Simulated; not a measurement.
Given:

HfGe:
```
CELL_PARAMETERS angstrom
     -1.73873     1.73873     6.76484
      1.73873    -1.73873     6.76484
      1.73873     1.73873    -6.76484
ATOMIC_POSITIONS crystal
  Hf 0.00687 0.00687 0.00000
  Hf 0.75687 0.25687 0.50000
  Ge 0.40913 0.40913 0.00000
  Ge 0.15913 0.65913 0.50000
```

This is the r²SCAN-relaxed structure.

**Question.** All from r²SCAN (plane waves, PAW), unless another level is named. Give the electronic character.

**Answer.** metallic (no gap).

**Question.** What about the density of states at the Fermi level?

**Answer.** 0.30 states/eV per atom (mean over ±0.08 eV).

**Question.** Predict the formation energy from the elements (no fitted shifts).

**Answer.** -0.33 eV/atom.

Space group I4_1md. A made-up cell: these elements were put on the sites of a structure type; neither database checked (COD, Materials Project) lists it. Its standing as an ambient phase is unchecked. The cell was relaxed with r²SCAN under the symmetry of its start; its stability against distortions is not shown here. The run is not spin-polarised. The references are the lowest solids computed at this level, not always the standard phases. Spin–orbit coupling is left out wherever it is not named.

Potentials: the earlier of the program's two PAW sets. The files were generated under PBE; for other functionals the program regenerates the frozen cores, and for LDA and PBEsol the local potential too.
